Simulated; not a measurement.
A: InSb (zinc blende), a = 6.556 Å, b = 6.556 Å, c = 6.556 Å, α = 90.00°, β = 90.00°, γ = 90.00°
B: AlAs (zinc blende), a = 5.678 Å, b = 5.678 Å, c = 5.678 Å, α = 90.00°, β = 90.00°, γ = 90.00°
C: BeS (zinc blende), a = 4.869 Å, b = 4.869 Å, c = 4.869 Å, α = 90.00°, β = 90.00°, γ = 90.00°
D: HgTe (zinc blende), a = 6.5728 Å, b = 6.5728 Å, c = 6.5728 Å, α = 90.00°, β = 90.00°, γ = 90.00°

Scan: energy over volume and axial ratio (atoms clamped). All come from one method, each on a k mesh of its own. All were relaxed with their symmetry unable to fall. At this level the bands of HgTe touch or barely overlap. At this level the bands of InSb touch or barely overlap; measurements give the solid a gap. Spin-orbit coupling is left out.

Order them by shear modulus C′ = (C11 − C12)/2 (fitted) (highest first) at the level r2SCAN (plane waves to 500 eV, PAW, scalar-relativistic).

C (50 GPa), B (31 GPa), A (15 GPa), D (8 GPa)

(A scan under strain: stresses follow from slopes of the energy per volume, elastic moduli from its curvatures.)
